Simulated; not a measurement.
A plane-wave DFT run (scalar-relativistic PAW potentials unless the input names others): input and command.

```yaml
crystal:
  lattice:
    - [4.1661466833, -0.15966836, -0.15966836]
    - [-0.15966836, 4.1661466833, 0.15966836]
    - [-0.15966836, 0.15966836, 4.1661466833]
  atoms:
    - { symbol: Tl, position: [0.0, 0.0, 0.0] }
    - { symbol: Bi, position: [0.5, 0.5, 0.5] }
basis:
  ecutwfc: 420
kpoints:
  mp_grid: { grid: [9, 9, 9] }
hamiltonian:
  xc: pbe
scf:
  max_iter: 50
output:
  forces: true
  eigenvalues: true
  stress: true
```

```bash
dft run input.yaml --threads 1 --pin off --max-ram 1331MiB --backend cpu --events-out ev --progress --plain --runs-dir out
```

Task: Will this input run?

Result: The program refuses it, because of no occupation method (scf.occupations: {"method": "gaussian", "width": 0.1} → not typed). With the sound run's settings it is accepted.

Abridged log:
```
Error: YAML parse error: `scf.occupations.method` is required: fixed only where the cell keeps a band gap throughout the run, explicit beside scf.occupations.values (under evaluate: without them), else a smearing such as fermi_dirac (scf.occupations.width is optional; its entry in the input reference gives the default)
```